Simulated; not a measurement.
Step by step: ScPd, atoms shaken at random, then relaxed with the cell

All numbers below come from DFT, PBE, all-electron LAPW, scalar-relativistic.

Command: `dft run input.yaml --threads 1 --pin off --max-ram 2048MiB --backend cpu --events-out ev --progress --plain --runs-dir out` The run took 5.4 min on 1 thread of Intel(R) Xeon(R) 6975P-C (Granite Rapids) (shared host), peak memory 0.61 GiB.

```yaml
crystal:
  lattice:
    - [3.283, 0.0, 0.0]
    - [0.0, 3.283, 0.0]
    - [0.0, 0.0, 3.283]
  atoms:
    - { symbol: Sc, position: [0.49225975, 0.49969219, 0.48635311] }
    - { symbol: Pd, position: [0.00311859, -0.0010486, 0.01050437] }
kpoints:
  mp_grid: { grid: [7, 7, 7] }
scf:
  occupations: { method: fermi_dirac, width: 0.05 }
hamiltonian:
  xc: pbe
  pseudopotentials: { kind: all_electron, lapw: { basis_error: 0.001 } }
output:
  forces: true
  stress: true
relax:
  f_tol: 0.01
  max_steps: 80
  cell: {}
```

Spin polarisation is left out, and whether a magnetic state lies lower isn't shown here.

The geometry is COD entry 1523179, unchecked; take it as a test cell. The listed cell was then made from it by scaling, straining or moving an atom.

Each frame lists the cell vectors (Å), then Cartesian positions (Å) and forces (eV/Å). Free energies count from the first step, -158103.9713 eV.

The walk took 13 evaluations in all; steps that aren't listed are left out.

Step 1: E = 0.0 meV, P = 4.11 GPa

```
cell 3.2830 0.0000 0.0000 0.0000 3.2830 0.0000 0.0000 0.0000 3.2830
Sc    1.6161    1.6405    1.5967     0.116  -0.008   0.257
Pd    0.0102   -0.0034    0.0345    -0.116   0.008  -0.257
```

Step 2: E = -4.3 meV, P = -4.15 GPa

```
cell 3.3668 0.0002 -0.0054 0.0002 3.3682 0.0004 -0.0054 0.0004 3.3611
Sc    1.6677    1.6825    1.6612     0.024  -0.002   0.050
Pd   -0.0024   -0.0027    0.0063    -0.024   0.002  -0.050
```

Step 3: E = -24.6 meV, P = -0.60 GPa

```
cell 3.3271 0.0001 -0.0023 0.0001 3.3289 0.0002 -0.0023 0.0002 3.3200
Sc    1.6488    1.6627    1.6409     0.032  -0.002   0.068
Pd   -0.0018   -0.0027    0.0076    -0.032   0.002  -0.068
```

Step 4: E = -25.8 meV, P = 0.03 GPa

```
cell 3.3218 0.0000 -0.0016 0.0000 3.3245 0.0001 -0.0016 0.0001 3.3098
Sc    1.6492    1.6603    1.6421     0.018  -0.001   0.038
Pd   -0.0044   -0.0025    0.0017    -0.018   0.001  -0.038
```

Step 5: E = -26.2 meV, P = 0.12 GPa

```
cell 3.3241 0.0000 -0.0010 0.0000 3.3285 0.0001 -0.0010 0.0001 3.3006
Sc    1.6534    1.6621    1.6437     0.003   0.000   0.005
Pd   -0.0072   -0.0023   -0.0042    -0.003   0.000  -0.005
```

Step 6: E = -26.9 meV, P = 0.10 GPa

```
cell 3.3342 0.0000 0.0000 0.0000 3.3415 0.0000 0.0000 0.0000 3.2773
Sc    1.6618    1.6683    1.6386    -0.013   0.001  -0.027
Pd   -0.0101   -0.0021   -0.0102     0.013  -0.001   0.027
```

Step 7: E = -28.1 meV, P = 0.12 GPa

```
cell 3.3491 0.0000 0.0007 0.0000 3.3551 0.0000 0.0007 0.0000 3.2466
Sc    1.6711    1.6749    1.6270    -0.022   0.002  -0.045
Pd   -0.0117   -0.0020   -0.0136     0.022  -0.002   0.045
```

Step 8: E = -19.3 meV, P = 0.07 GPa, step rejected

```
cell 3.4399 -0.0001 0.0028 -0.0001 3.4171 -0.0002 0.0028 -0.0002 3.0860
Sc    1.7184    1.7058    1.5510    -0.029   0.002  -0.066
Pd   -0.0130   -0.0020   -0.0164     0.029  -0.002   0.066
```

Step 9: E = +10.3 meV, P = -0.07 GPa, step rejected

```
cell 3.4272 0.0002 -0.0057 0.0002 3.3286 0.0004 -0.0057 0.0004 3.2191
Sc    1.6660    1.6648    1.5317     0.215  -0.015   0.381
Pd    0.0291   -0.0047    0.0651    -0.215   0.015  -0.381
```

Step 10: E = -29.7 meV, P = -0.13 GPa

```
cell 3.3685 -0.0001 0.0011 -0.0001 3.3768 -0.0001 0.0011 -0.0001 3.2093
Sc    1.6769    1.6861    1.6001     0.000   0.000   0.000
Pd   -0.0077   -0.0023   -0.0051     0.000   0.000   0.000
```

Step 11: E = -29.7 meV, P = -0.04 GPa, step rejected

```
cell 3.3787 0.0000 -0.0001 0.0000 3.3654 0.0000 -0.0001 0.0000 3.2079
Sc    1.6815    1.6804    1.5988     0.000   0.000   0.000
Pd   -0.0078   -0.0023   -0.0050     0.000   0.000   0.000
```

How does the relaxation end?

It converges, with a = 3.372 Å, b = 3.372 Å, c = 3.206 Å, α = 90.00°, β = 90.00°, γ = 90.00° (conventional cell, space group P4/mmm). The last solve (on a basis chosen afresh for the final cell, so its energy is not quite comparable) gives E = -29.8 meV, P = 0.01 GPa:
```
cell 3.3719 0.0000 0.0001 0.0000 3.3721 0.0000 0.0001 0.0000 3.2061
Sc    1.6782    1.6838    1.5980     0.000   0.000   0.000
Pd   -0.0078   -0.0023   -0.0050     0.000   0.000   0.000
```
